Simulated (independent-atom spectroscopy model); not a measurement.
Simulated survey. Each area is atoms × Dirac-Hartree-Slater cross section × dipole angular factor (unpolarised light) × TPP-2M mean free path, with flat transmission and tabulated elemental binding energies, so there are no chemical shifts. The TPP-2M gap parameter is set to 0, which shortens the paths if the solid is an insulator. Listed are full shells bound by more than 14 eV, with kinetic energy above 150 eV and area above 1 % of the strongest (a doublet is listed only if both partners pass the cuts on binding and kinetic energy, and then whole if its stronger partner passes 1 %); Auger lines and the 2s levels of N, O and F are left out, and shallow levels are bands in real solids. Conditions: photon energy 1486.7 eV, 54.7° between source and analyser; density 8.516 g/cm³.

Question: Which composition gives this spectrum?

```csv
binding energy (eV),relative intensity
16.8,1.7
19.3,0.86
66.2,18.5
68.0,9.6
102.5,13.7
105.3,9.5
110.8,11.1
196.0,9.8
205.8,4.7
274.7,3.9
836.0,56.4
852.7,100.0
853.0,38.3
870.0,50.7
1008.6,30.4
1128.0,17.1
1209.0,6.6
```

In this model the signal per atom, relative to the largest, is 1.00 for the peak at 836.0, 0.506 for the peak at 852.7.

A. LaNi₂
B. La₂Ni₇
C. LaNi₅
D. La₇Ni₁₆

Answer: B. Assignments: 16.8 La 5p3/2, 19.3 La 5p1/2, 66.2 Ni 3p3/2, 68.0 Ni 3p1/2, 102.5 La 4d5/2, 105.3 La 4d3/2, 110.8 Ni 3s, 196.0 La 4p3/2, 205.8 La 4p1/2, 274.7 La 4s, 836.0 La 3d5/2, 852.7 Ni 2p3/2, 853.0 La 3d3/2, 870.0 Ni 2p1/2, 1008.6 Ni 2s, 1128.0 La 3p3/2, 1209.0 La 3p1/2. Intensity over signal per atom gives La 56.4/1.00 ≈ 56, Ni 100.0/0.506 ≈ 200, in the ratio 2 : 7.
